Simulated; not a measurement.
An input:

Input:
```yaml
crystal:
  lattice:
    - [3.0789952981, 0.0, 0.0]
    - [0.0, 3.0789952981, 0.0]
    - [0.0, 0.0, 3.6435372833]
  atoms:
    - { symbol: Zr, position: [0.5, 0.5, 0.5] }
    - { symbol: Ir, position: [0.0, 0.0, 0.0] }
kpoints:
  mp_grid: { grid: [13, 13, 11] }
  band_path:
    path:
      - [[0.0, 0.0, 0.0], [0.0, 0.5, 0.0], [0.5, 0.5, 0.0], [0.0, 0.0, 0.0], [0.0, 0.0, 0.5], [0.0, 0.5, 0.5], [0.5, 0.5, 0.5], [0.0, 0.0, 0.5]]  # Γ-X-M-Γ-Z-R-A-Z
      - [[0.0, 0.5, 0.0], [0.0, 0.5, 0.5]]  # X-R
      - [[0.5, 0.5, 0.0], [0.5, 0.5, 0.5]]  # M-A
    npoints: 12
basis: { xc_grid: 2 }
hamiltonian:
  xc: pbesol
  pseudopotentials: { kind: paw }
scf:
  n_extra_bands: 8
  convergence: { dr2_threshold: 0.0000000001 }
  occupations: { method: gaussian, width: 0.1 }
checkpoint: { write: metal.run }
output:
  forces: true
  stress: true
  eigenvalues: true
  cutoff_correction: 700 eV
  dos:
    e_range: [-15.0, 12.0]
    de: 0.05
    nscf_kmesh: { grid: [20, 20, 17] }
    projected: { site_lists: { cell: [Ir, Zr] } }
```

Q: How many symmetry operations and irreducible k-points will the run report?

A: 16 operations, 168 of 1859 k-points.

Q: With a cutoff of 420 eV, how many plane waves at Γ?

A: 669.

It took very roughly 17 core-seconds on shared server cores.

Space group P4/mmm (L1₀ or tetragonal B2). The first step of the workflow began from a Materials Project structure, measured or hypothetical; the Crystallography Open Database copy checked does not list it. COD files the formula under space group No. 221, so this cell is another polymorph or a model. With Zr and Ir taken as one species the cell has the higher symmetry I4/mmm, so it may be an ordered model of a mixed-site phase. Whether it is the stable phase at ambient conditions was not checked. Symmetry was held in the PBEsol relaxation; of distortions, only those at the zone centre were tested. The run is not spin-polarised. Spin–orbit coupling is left out wherever it is not named.

Potentials: the later of the program's two PAW sets.

The program is a plane-wave DFT code.
